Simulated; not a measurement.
# Is this Zr₃TiSi₈ stable against decomposition?

These are results of DFT PBE, scalar-relativistic, plane waves, PAW, not measurements. All cells share a 420 eV cutoff and Γ-centred k meshes spaced at most about 0.3 Å⁻¹ (about 0.25 or finer for metals, 2π included). No spin polarisation.

The zero of energy is the elements' standard structures at the same level; no fitted shifts are applied.

All energies are static (0 K, no zero-point motion). For metals, differences of a few meV/atom aren't resolved.

The competitors are the elements and 17 reference phases of this chemical system (from databases or known types, among them Ti3Si, Ti5Si, Ti5Si3, Ti5Si4, TiSi, TiSi2, Zr2Si, Zr3Si), relaxed at the same level; other known phases may be missing.

The candidate was reached from: Ti/Zr ordered on a cell of ZrSi2.

```cif
data_structure
_symmetry_space_group_name_H-M 'P 1'
_symmetry_Int_Tables_number 1
_cell_length_a 7.3048
_cell_length_b 7.4886
_cell_length_c 7.4886
_cell_angle_alpha 28.370
_cell_angle_beta 90.000
_cell_angle_gamma 90.000
_cell_volume 194.65
loop_
_atom_site_label
_atom_site_type_symbol
_atom_site_fract_x
_atom_site_fract_y
_atom_site_fract_z
_atom_site_occupancy
Zr1 Zr 0.00000 0.10346 0.10346 1
Zr2 Zr 0.25140 0.89414 0.89414 1
Zr3 Zr 0.74860 0.89414 0.89414 1
Ti1 Ti 0.50000 0.10515 0.10515 1
Si1 Si 0.00000 0.44950 0.44950 1
Si2 Si 0.50000 0.44898 0.44898 1
Si3 Si 0.25772 0.55900 0.55900 1
Si4 Si 0.74228 0.55900 0.55900 1
Si5 Si 0.00000 0.74876 0.74876 1
Si6 Si 0.50000 0.74397 0.74397 1
Si7 Si 0.25432 0.24694 0.24694 1
Si8 Si 0.74568 0.24694 0.24694 1
```

Problem. Where does it stand against these competitors?

Solution. Not stable. Its formation energy is -0.627 eV/atom. The lowest competing mixture at this composition is this:

| phase | space group | source | share of atoms | ΔE_f (eV/atom) |
| --- | --- | --- | --- | --- |
| TiSi2 | Cmcm (No. 63) | Materials Project | 0.2500 | -0.566 |
| ZrSi2 | Cmcm (No. 63) | Materials Project | 0.7500 | -0.666 |

The mixture lies at -0.641 eV/atom, and the candidate lies 14 meV/atom above it. The candidate matches no cell in the subsets of the Crystallography Open Database and the Materials Project at hand. That margin is within the range where metastable phases are often made. Whether it is a true minimum wasn't tested by phonons. 
